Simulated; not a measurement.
Here is the system:

BaTiO$_{3}$:
```cif
data_BaO3Ti
_chemical_formula_sum 'Ba1 Ti1 O3'
_space_group_name_H-M_alt 'P 1'
_space_group_IT_number 1
_cell_length_a 4.01928
_cell_length_b 4.01928
_cell_length_c 4.01928
_cell_angle_alpha 90.000
_cell_angle_beta 90.000
_cell_angle_gamma 90.000
loop_
_space_group_symop_operation_xyz
  'x, y, z'
loop_
_atom_site_label
_atom_site_type_symbol
_atom_site_fract_x
_atom_site_fract_y
_atom_site_fract_z
_atom_site_occupancy
Ba1 Ba 0.50000 0.50000 0.50000 1
Ti1 Ti 0.00000 0.00000 0.00000 1
O1 O 0.50000 0.00000 0.00000 1
O2 O 0.00000 0.50000 0.00000 1
O3 O 0.00000 0.00000 0.50000 1
```

This is the PBE-relaxed structure.

**Question.** All from plane-wave PAW PBE, unless another level is named. Estimate the Born charges (a third of the trace).

**Answer.** Ba +2.76, Ti +7.39, O -3.38 e.

**Question.** Give the Bader charges.

**Answer.** Ba +1.54, Ti +2.22, O -1.25 e.

**Question.** What about the electronic dielectric constant ε∞ (DFPT)?

**Answer.** 6.71.

Space group Pm-3m (cubic perovskite). This is a known high-temperature phase of the composition, computed here at zero pressure and temperature. The PBE relaxation kept the symmetry of its start. At this level the phase is dynamically unstable (imaginary phonons). The run is not spin-polarised. Spin–orbit coupling is left out wherever it is not named.

Potentials: the later of the program's two PAW sets.
